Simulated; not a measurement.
Here is the system:

HgTe:
Space group P3₁21 (No. 152); a = 4.742 Å, b = 4.742 Å, c = 10.401 Å, α = 90.00°, β = 90.00°, γ = 120.00°

| atom | site | symmetry | x | y | z |
|---|---|---|---|---|---|
| Hg | 3a | .2. | 0.3143 | 0.3143 | 0.0000 |
| Te | 3b | .2. | 0.4886 | 0.4886 | 0.5000 |

This is the PBE-relaxed structure.

Task: All from PBE in a plane-wave PAW code, unless another level is named. Predict the hole effective mass.

Result: 0.52, 0.52, 1.4 mₑ (principal values).

Task: And the electron effective mass?

Result: 0.27, 0.95, 0.95 mₑ (principal values).

Task: Predict the conduction-band minimum.

Result: at Γ.

Task: Predict the weight of the valence-edge state by species (Voronoi cells).

Result: Te 84 %, Hg 16 %.

Task: Next, the valence-band maximum?

Result: at A.

Space group P3_121. The workflow started from a Materials Project entry (that database holds measured and hypothetical structures alike); the Crystallography Open Database copy checked does not list it. It is not the phase usual at ambient conditions (space group No. 216). The cell was relaxed with PBE under the symmetry of its start; whether a distortion lowers the energy is not shown. Spin–orbit coupling is left out wherever it is not named.

Potentials: the later of the program's two PAW sets.

Edges and masses are those of Kohn–Sham bands, whose gap is no quasiparticle gap.
